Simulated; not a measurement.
The cell below belongs to a search over invented structures; it isn't taken from experiment.

Input and command of a plane-wave DFT calculation:

```yaml
crystal:
  lattice:
    - [3.1206637443, 0.0, 0.0]
    - [0.0, 3.8790503674, 0.0]
    - [0.0, 0.0, 7.4785268397]
  atoms:
    - { symbol: Ta, position: [0.5, 0.5, 0.5] }
    - { symbol: Pb, position: [0.0, 0.5, 0.0] }
    - { symbol: O, position: [0.0, 0.5, 0.3247548227] }
    - { symbol: O, position: [0.0, 0.5, 0.6752451773] }
    - { symbol: O, position: [0.5, 0.0, 0.5] }
basis:
  ecutwfc: 500
kpoints:
  mp_grid: { grid: [10, 8, 4] }
hamiltonian:
  xc: r2scan
scf:
  occupations: { method: gaussian, width: 0.1 }
output:
  forces: true
  stress: true
  eigenvalues: true
```

```bash
dft run input.yaml --threads 1 --pin off --max-ram 2560MiB --backend cpu --events-out ev --progress --plain --runs-dir out
```

Processor: AMD EPYC (Zen 3), 1 thread, on a host shared with other jobs.

Task: How long does it run, and how much memory does it take?

Result: About 68 s, peak memory 0.71 GiB. 
